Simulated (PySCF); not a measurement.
# Data sheet of C4H8OSi (SMILES C/C=C1/OC[SiH2]1)

**Molecular properties.** Dipole moment: 1.27 D (PBE/def2-TZVP, PySCF) [1]. Dipole moment: 1.59 D (ωB97X/def2-TZVP, PySCF) [1]. Highest occupied level: -5.07 eV (PBE/def2-TZVP, PySCF) [1]. Highest occupied level: -8.49 eV (ωB97X/def2-TZVP, PySCF) [1]. Mean static polarisability: 81.7 bohr³ (PBE/def2-TZVP, PySCF) [1]. Mean static polarisability: 77.9 bohr³ (ωB97X/def2-TZVP, PySCF) [1]. Orbital gap: 4.07 eV (PBE/def2-TZVP, PySCF) [1]. Orbital gap: 10.31 eV (ωB97X/def2-TZVP, PySCF) [1].

[1] gas phase, geometry ωB97X-D3(BJ)/def2-SVP.

Levels differ between rows, so values are not all on one footing.
